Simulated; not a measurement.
GdB2Ru3:
```
GdB2Ru3
1.0
    5.49672     0.00000     0.00000
   -2.74836     4.76030     0.00000
    0.00000     0.00000     3.01661
Gd B Ru
1 2 3
Cartesian
  0.00000   0.00000   0.00000
  0.00000   3.17353   0.00000
  2.74836   1.58677   0.00000
  2.74836   0.00000   1.50830
  1.37418   2.38015   1.50830
 -1.37418   2.38015   1.50830
```
The run started spin-polarised and ended ferrimagnetic, with small Ru moments opposite to the Gd moment.

Relaxed with r²SCAN.

### Question
Tabulate the valence density and the electron localisation function along the shortest B–Ru contact (2.19 Å), r²SCAN (plane waves, PAW).

### Answer


| distance from B (Å) | density (e/Å³) | ELF |
|---|---|---|
| 0.22 | 0.43 | 0.02 |
| 0.33 | 0.58 | 0.11 |
| 0.44 | 0.67 | 0.32 |
| 0.55 | 0.69 | 0.53 |
| 0.66 | 0.66 | 0.64 |
| 0.77 | 0.61 | 0.64 |
| 0.88 | 0.57 | 0.55 |
| 0.99 | 0.58 | 0.41 |
| 1.09 | 0.65 | 0.31 |
| 1.20 | 0.84 | 0.30 |
| 1.31 | 1.33 | 0.40 |
| 1.42 | 2.33 | 0.54 |
| 1.53 | 3.86 | 0.65 |
| 1.64 | 5.71 | 0.69 |
| 1.75 | 7.52 | 0.67 |
| 1.86 | 8.89 | 0.56 |
| 1.97 | 9.67 | 0.38 |

The density is the valence pseudo-density with augmentation charge, so density and ELF within about 1 Å of a nucleus are not all-electron values.

Space group P6/mmm. The first step of the workflow began from a Materials Project structure, measured or hypothetical; the Crystallography Open Database files this formula in space group No. 191, but the cells were not matched. Its standing as an ambient phase is unchecked. The r²SCAN relaxation kept the symmetry of its start; its stability against distortions is not shown here. Spin order of the final state: ferrimagnetic (Gd moments parallel to each other, small Ru moments opposite to them), chosen from 2 collinear starts compared on coarse meshes (ties went to the first, and starts can fall back to one state), not a proven ground state. The 4f shell is in the valence, and the state reached may lie above the lowest one. Other orbital occupations within this spin state were not tried. No Hubbard U is applied. Spin–orbit coupling is left out wherever it is not named.

Potentials: the later of the program's two PAW sets.
